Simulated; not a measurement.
A run. Input:

Input:
```yaml
crystal:
  lattice:
    - [1.5034421646, 0.8680127385, 7.2546928998]
    - [-1.5034421646, 0.8680127385, 7.2546928998]
    - [0.0, -1.7360254769, 7.2546928998]
  atoms:
    - { symbol: Li, position: [0.7777363986, 0.7777363986, 0.7777363986] }
    - { symbol: Li, position: [0.2222636014, 0.2222636014, 0.2222636014] }
    - { symbol: Li, position: [0.0, 0.0, 0.0] }
kpoints:
  mp_grid: { grid: [16, 16, 16] }
basis: { xc_grid: 2 }
hamiltonian:
  xc: lda
  pseudopotentials: { paw: { folder: ./paw }, kind: paw }
scf:
  occupations: { method: gaussian, width: 0.1 }
relax:
  f_tol: 0.002
  max_steps: 60
  cell: { stress_tol: 0.015 }
output: { eigenvalues: true }
```

Output (shortened):

```
basis.fft_grid_basis auto: the FFT boxes are laid along the combinations [[1, 0, -1], [0, 1, -1], [0, 0, 1]] of the cell's own vectors, 3.007, 3.007 and 7.460 …
Pseudopotential: Li, paw, valence charge 3
Functional definition: SPW92
Crystal: 3 atoms, lattice volume = 56.805 Å³
Basis set: ecut = 420 eV, 1087 PW (Γ), FFT grids on a1−a3, a2−a3, a3, exchange–correlation on 48×48×100 points (8 copies of the dense FFT grid, shifted against one another)
Bands: 9, of which v1, the nominal top of the filled ones, is band 5 counted from 1 (4 counted from 0)
Symmetry: 12 space group operations
Space group: R-3m (ITA 166), of the structure as read, at distance tolerance 3.8e-5 Å
k-points: 417 of 4096
SCF iter   1: F=—  HF=-604.943685 eV  |F-HF|=—  |Δ(HF+E_count)|=         —  Δρ=6.03e-3  dr2=1.63e-2  ethr=3.10e-3  ⟨swp⟩=3.7  Hψ=21321  notcnv=0
preconditioner: auto → none
SCF iter   2: F=—  HF=-604.933416 eV  |F-HF|=—  |Δ(HF+E_count)|=   1.03e-2  Δρ=3.26e-3  dr2=6.07e-3  ethr=1.81e-4  ⟨swp⟩=2.8  Hψ=8880  notcnv=0  defer=17
SCF iter   3: F=—  HF=-604.931438 eV  |F-HF|=—  |Δ(HF+E_count)|=   1.98e-3  Δρ=4.25e-4  dr2=1.33e-4  ethr=6.75e-5  ⟨swp⟩=2.0  Hψ=6501  notcnv=0  defer=19
SCF iter   4: F=—  HF=-604.931476 eV  |F-HF|=—  |Δ(HF+E_count)|=   3.80e-5  Δρ=9.53e-5  dr2=5.98e-5  ethr=1.48e-6  ⟨swp⟩=1.9  Hψ=4776  notcnv=0  defer=19
SCF iter   5: F=—  HF=-604.931466 eV  |F-HF|=—  |Δ(HF+E_count)|=   9.31e-6  Δρ=3.06e-5  dr2=5.65e-7  ethr=6.65e-7  ⟨swp⟩=1.0  Hψ=3646  notcnv=0  defer=19
SCF iter   6: F=-604.931466 eV  HF=-604.931466 eV  |F-HF|=7.68e-9  |Δ(HF+E_count)|=   3.10e-9  Δρ=9.62e-6  dr2=3.25e-8  ethr=1.11e-9  ⟨swp⟩=4.1  Hψ=11840  notcnv=0
SCF 1 converged in 6 iterations: F = -604.931466 eV  dr2 = 3.25e-8
relax step   1: F+E_penalty+E_count = -604.93146639 eV  Δ(F+E_penalty+E_count) = +0.000e0 eV  max|allowed force component| = 1.310e-3 eV/Å  Δτ_max = 0.0000 Å  P = +0.013 GPa  Ω = 56.805 Å³  (6 SCF iters, dr2 threshold 1.00e-7 eV, accepted)
Crystal: 3 atoms, lattice volume = 56.833 Å³
iter 1 solved again at ethr=2.02e-7 eV; its pass at ethr=3.10e-3 eV (dr2=1.82e-5 eV) is discarded
SCF iter   1: F=—  HF=-604.931857 eV  |F-HF|=—  |Δ(HF+E_count)|=         —  Δρ=7.22e-5  dr2=1.79e-5  ethr=2.02e-7  ⟨swp⟩=2.1  Hψ=30932  notcnv=0
preconditioner: auto → none
SCF iter   2: F=—  HF=-604.931863 eV  |F-HF|=—  |Δ(HF+E_count)|=   6.09e-6  Δρ=9.44e-5  dr2=5.53e-5  ethr=1.99e-7  ⟨swp⟩=1.2  Hψ=3866  notcnv=0  recentre
SCF iter   3: F=—  HF=-604.931855 eV  |F-HF|=—  |Δ(HF+E_count)|=   8.23e-6  Δρ=2.91e-5  dr2=6.20e-7  ethr=1.99e-7  ⟨swp⟩=1.1  Hψ=3787  notcnv=0
SCF iter   4: F=-604.931855 eV  HF=-604.931855 eV  |F-HF|=3.15e-9  |Δ(HF+E_count)|=   8.50e-8  Δρ=2.16e-6  dr2=4.67e-9  ethr=1.68e-9  ⟨swp⟩=4.1  Hψ=15812  notcnv=0
SCF 2 converged in 4 iterations: F = -604.931855 eV  dr2 = 4.67e-9
relax step   2: F+E_penalty+E_count = -604.93185472 eV  Δ(F+E_penalty+E_count) = -3.883e-4 eV  max|allowed force component| = 7.314e-4 eV/Å  Δτ_max = 0.0009 Å  P = +0.005 GPa  Ω = 56.833 Å³  energy of the carried Pulay correction = -5.574e-7 eV  (4 SCF iters, …
Crystal: 3 atoms, lattice volume = 56.850 Å³
Basis set: ecut = 420 eV, 1099 PW (Γ), FFT grids on a1−a3, a2−a3, a3, exchange–correlation on 48×48×100 points (8 copies of the dense FFT grid, shifted against one another)
iter 1 solved again at ethr=2.90e-5 eV; its pass at ethr=3.10e-3 eV (dr2=2.61e-3 eV) is discarded
SCF iter   1: F=—  HF=-604.932193 eV  |F-HF|=—  |Δ(HF+E_count)|=         —  Δρ=6.44e-4  dr2=2.58e-3  ethr=2.90e-5  ⟨swp⟩=1.0  Hψ=29946  notcnv=0
preconditioner: auto → none
SCF iter   2: F=—  HF=-604.933147 eV  |F-HF|=—  |Δ(HF+E_count)|=   9.54e-4  Δρ=1.14e-3  dr2=8.86e-3  ethr=2.86e-5  ⟨swp⟩=1.2  Hψ=3851  notcnv=0  recentre
SCF iter   3: F=—  HF=-604.931816 eV  |F-HF|=—  |Δ(HF+E_count)|=   1.33e-3  Δρ=1.16e-4  dr2=9.91e-6  ethr=2.86e-5  ⟨swp⟩=1.1  Hψ=3775  notcnv=0
SCF iter   4: F=—  HF=-604.931816 eV  |F-HF|=—  |Δ(HF+E_count)|=   3.43e-7  Δρ=1.46e-5  dr2=4.02e-7  ethr=1.10e-7  ⟨swp⟩=1.4  Hψ=4537  notcnv=0
SCF iter   5: F=-604.931816 eV  HF=-604.931816 eV  |F-HF|=6.96e-10  |Δ(HF+E_count)|=   6.24e-8  Δρ=2.69e-6  dr2=4.23e-9  ethr=5.54e-10  ⟨swp⟩=4.5  Hψ=14648  notcnv=0
SCF 3 converged in 5 iterations: F = -604.931816 eV  dr2 = 4.23e-9
relax step   3: F+E_penalty+E_count = -604.93181579 eV  Δ(F+E_penalty+E_count) = +3.893e-5 eV  max|allowed force component| = 2.254e-2 eV/Å  Δτ_max = 0.0111 Å  P = +0.001 GPa  Ω = 56.850 Å³  energy of the carried Pulay correction = -7.385e-7 eV  (5 SCF iters, …
Crystal: 3 atoms, lattice volume = 56.839 Å³
iter 1 solved again at ethr=2.64e-5 eV; its pass at ethr=3.10e-3 eV (dr2=2.38e-3 eV) is discarded
SCF iter   1: F=—  HF=-604.932384 eV  |F-HF|=—  |Δ(HF+E_count)|=         —  Δρ=6.23e-4  dr2=2.43e-3  ethr=2.64e-5  ⟨swp⟩=1.0  Hψ=29869  notcnv=0
preconditioner: auto → none
SCF iter   2: F=—  HF=-604.933271 eV  |F-HF|=—  |Δ(HF+E_count)|=   8.87e-4  Δρ=1.11e-3  dr2=8.35e-3  ethr=2.64e-5  ⟨swp⟩=1.2  Hψ=3859  notcnv=0  recentre
SCF iter   3: F=—  HF=-604.932023 eV  |F-HF|=—  |Δ(HF+E_count)|=   1.25e-3  Δρ=1.04e-4  dr2=8.18e-6  ethr=2.64e-5  ⟨swp⟩=1.1  Hψ=3779  notcnv=0
SCF iter   4: F=—  HF=-604.932022 eV  |F-HF|=—  |Δ(HF+E_count)|=   2.83e-7  Δρ=1.51e-5  dr2=5.30e-8  ethr=9.09e-8  ⟨swp⟩=1.3  Hψ=3909  notcnv=0
SCF iter   5: F=—  HF=-604.932022 eV  |F-HF|=—  |Δ(HF+E_count)|=   5.62e-7  Δρ=2.69e-6  dr2=2.35e-9  ethr=5.89e-10  ⟨swp⟩=1.4  Hψ=4012  notcnv=0
SCF iter   6: F=—  HF=-604.932022 eV  |F-HF|=—  |Δ(HF+E_count)|=   1.11e-9  Δρ=1.40e-7  dr2=1.18e-11  ethr=2.62e-11  ⟨swp⟩=1.0  Hψ=3753  notcnv=0
SCF iter   7: F=-604.932022 eV  HF=-604.932022 eV  |F-HF|=2.27e-13  |Δ(HF+E_count)|=  4.55e-12  Δρ=6.45e-9  dr2=4.33e-14  ethr=1.00e-12  ⟨swp⟩=3.9  Hψ=10440  notcnv=0
SCF 4 converged in 7 iterations: F = -604.932022 eV  dr2 = 4.33e-14
relax step   4: F+E_penalty+E_count = -604.93202179 eV  Δ(F+E_penalty+E_count) = -1.671e-4 eV  max|allowed force component| = 2.635e-4 eV/Å  Δτ_max = 0.0002 Å  P = +0.003 GPa  Ω = 56.839 Å³  energy of the carried Pulay correction = -5.852e-7 eV  (7 SCF iters, accepted)
Crystal: 3 atoms, lattice volume = 56.850 Å³
iter 1 solved again at ethr=1.07e-8 eV; its pass at ethr=3.10e-3 eV (dr2=9.64e-7 eV) is discarded
SCF iter   1: F=—  HF=-604.932062 eV  |F-HF|=—  |Δ(HF+E_count)|=         —  Δρ=3.13e-5  dr2=8.30e-7  ethr=1.07e-8  ⟨swp⟩=2.0  Hψ=31002  notcnv=0
preconditioner: auto → none
SCF iter   2: F=—  HF=-604.932062 eV  |F-HF|=—  |Δ(HF+E_count)|=   1.81e-7  Δρ=1.89e-5  dr2=8.32e-7  ethr=9.22e-9  ⟨swp⟩=1.0  Hψ=3761  notcnv=0
SCF iter   3: F=—  HF=-604.932063 eV  |F-HF|=—  |Δ(HF+E_count)|=   5.54e-8  Δρ=1.53e-5  dr2=9.38e-7  ethr=9.22e-9  ⟨swp⟩=1.1  Hψ=3793  notcnv=0
SCF iter   4: F=-604.932062 eV  HF=-604.932062 eV  |F-HF|=7.50e-12  |Δ(HF+E_count)|=   1.11e-7  Δρ=2.52e-7  dr2=2.86e-11  ethr=1.13e-10  ⟨swp⟩=2.8  Hψ=11785  notcnv=0
SCF 5 converged in 4 iterations: F = -604.932062 eV  dr2 = 2.86e-11
relax step   5: F+E_penalty+E_count = -604.93206243 eV  Δ(F+E_penalty+E_count) = -4.064e-5 eV  max|allowed force component| = 8.297e-5 eV/Å  Δτ_max = 0.0001 Å  P =  0.000 GPa  Ω = 56.850 Å³  energy of the carried Pulay correction = -7.706e-7 eV  (4 SCF iters, …
Crystal: 3 atoms, lattice volume = 56.850 Å³
Basis set: ecut = 420 eV, 1099 PW (Γ), FFT grids on a1−a3, a2−a3, a3, exchange–correlation on 48×48×108 points (8 copies of the dense FFT grid, shifted against one another)
iter 1 solved again at ethr=2.47e-10 eV; its pass at ethr=3.10e-3 eV (dr2=2.23e-8 eV) is discarded
SCF iter   1: F=—  HF=-604.932063 eV  |F-HF|=—  |Δ(HF+E_count)|=         —  Δρ=2.28e-5  dr2=6.22e-9  ethr=2.47e-10  ⟨swp⟩=3.1  Hψ=32766  notcnv=0
preconditioner: auto → none
SCF iter   2: F=—  HF=-604.932063 eV  |F-HF|=—  |Δ(HF+E_count)|=   3.59e-7  Δρ=1.14e-5  dr2=1.56e-9  ethr=6.91e-11  ⟨swp⟩=1.0  Hψ=3753  notcnv=0
SCF iter   3: F=—  HF=-604.932063 eV  |F-HF|=—  |Δ(HF+E_count)|=   1.20e-7  Δρ=1.63e-7  dr2=1.78e-10  ethr=1.73e-11  ⟨swp⟩=1.0  Hψ=3753  notcnv=0
SCF iter   4: F=-604.932063 eV  HF=-604.932063 eV  |F-HF|=2.27e-13  |Δ(HF+E_count)|=  2.59e-11  Δρ=1.68e-8  dr2=5.44e-13  ethr=1.00e-12  ⟨swp⟩=2.9  Hψ=12267  notcnv=0
SCF 6 converged in 4 iterations: F = -604.932063 eV  dr2 = 5.44e-13
relax step   6: F+E_penalty+E_count = -604.93206300 eV  Δ(F+E_penalty+E_count) = -5.761e-7 eV  max|allowed force component| = 8.517e-5 eV/Å  Δτ_max = 0.0000 Å  P =  0.000 GPa  Ω = 56.850 Å³  stress off target by 1.05e-2 GPa  SCF on the basis re-selected at …
basis re-selected at this cell: Δ(F+E_penalty+E_count) = -5.761e-7 eV, ΔP =  0.000 GPa vs the last step
the relaxation is at rest under the 12 symmetry operations that the run kept from its start: a minimum is not shown …
SCF converged after 4 iterations
Stability not checked: this state was not tested for a lower state beside it, because too few of the mixer's solves of this state at the end of the SCF gave a …
Free energy (F): -604.932063 eV
Harris-Foulkes:  -604.932063 eV  (|F-HF|=2.27e-13)
Internal energy: -604.925421 eV  (E = F + TS)
E sigma→0 (E₀):  -604.928742 eV
Entropy (-TS):   -0.006642 eV (-2.214 meV/atom)
Fermi energy:    1.095665 eV
--- Per-component energies (eV) ---
  E_band       = -267.089527
  E_kinetic    = 47.493973
  E_local      = -412.833556  (includes V_loc(G=0)·N_el)
  E_nonlocal   = -58.577367
  E_hartree    = 118.442877
  E_xc         = -24.612196
  E_vxc        = -32.048092  (∫ρ·V_xc dr)
  E_paw        = -64.246789  (= ΣΔE_a)
  E_vpaw       = -48.010992  (= ΣTr[D̂ρ^β])
  E_aug_tail   = 0.000753  (compensation charges beyond the density's cutoff)
  E_ewald      = -210.593117
  E_smearing   = -0.006642  (= −TS)
  E_closure    =  0.000000  (closes the sum)
  Σ components = -604.932063   (vs F -604.932063, Δ=0.00e0)
  [band-id]    e_kinetic+e_local+e_nonlocal+2·e_hartree+e_vxc+e_vpaw+e_augmentation_tail = -267.089527   (vs E_band -267.089527, Δ=-3.01e-7)
--- Forces (eV/Å), atoms counted from 1 ---
  atom   1  Li     0.00000000     0.00000000    -0.00008517
  atom   2  Li     0.00000000     0.00000000     0.00008517
  atom   3  Li     0.00000000     0.00000000     0.00000000
  max |Σ_I F_I| component: 1.16e-18 eV/Å
--- Stress (GPa, compression-positive) ---
       -0.005492       0.000000       0.000000
        0.000000      -0.005492       0.000000
        0.000000       0.000000       0.010466
  P = ⅓ Tr σ = -0.0002 GPa (-0.002 kbar)
--- Band table (eV; the first three rows and the last of 417) ---
  k-point 0: bands = ["-44.3951", "-44.3757", "-44.3749", "-2.4840", "-0.5129", "-0.5121", "7.0840", "7.0872", "14.3044"]
  k-point 1: bands = ["-44.3942", "-44.3754", "-44.3742", "-2.4208", "-0.5229", "-0.3646", "6.9373", "7.3003", "13.4988"]
  k-point 2: bands = ["-44.3917", "-44.3743", "-44.3723", "-2.2311", "-0.3990", "-0.0779", "6.8405", "7.5807", "12.0105"]
  k-point 416: bands = ["-44.3890", "-44.3881", "-44.3687", "-1.9847", "-1.9841", "1.0514", "4.2891", "12.0437", "12.0515"]
--- Relaxed structure (5 steps of the walk, 4 accepted, 1 SCFs on fresh bases) ---
  F+E_penalty+E_count = -604.93206300 eV   max|allowed force component| = 8.517e-5 eV/Å   (the final SCF, on the basis selected at the relaxed cell)
  cell:  # Å, volume = 56.8498 Å³
    - [1.4968694586074125, 0.8642179848855456, 7.324376950069544]
    - [-1.4968694586074125, 0.8642179848855456, 7.324376950069544]
    - [0.0, -1.7284359697206102, 7.324376950075499]
  atoms:
    - { symbol: Li, position: [0.777765200121584, 0.777765200121584, 0.7777652001215839] }
    - { symbol: Li, position: [0.22223479987841593, 0.22223479987841593, 0.2222347998784159] }
    - { symbol: Li, position: [0.0, 0.0, 0.0] }
```

Cost: about 2.2 core-minutes (a rough figure) on shared cores.

The workflow started from a Materials Project entry (that database holds measured and hypothetical structures alike); the Crystallography Open Database files this formula in space group No. 166, but the cells were not matched. It is not the phase usual at ambient conditions (space group No. 229). Symmetry was held in the LDA relaxation; its stability against distortions is not shown here.

Potentials: the earlier of the program's two PAW sets. The files were generated under PBE; for other functionals the program regenerates the frozen cores, and for LDA and PBEsol the local potential too.

The program is a plane-wave DFT code.
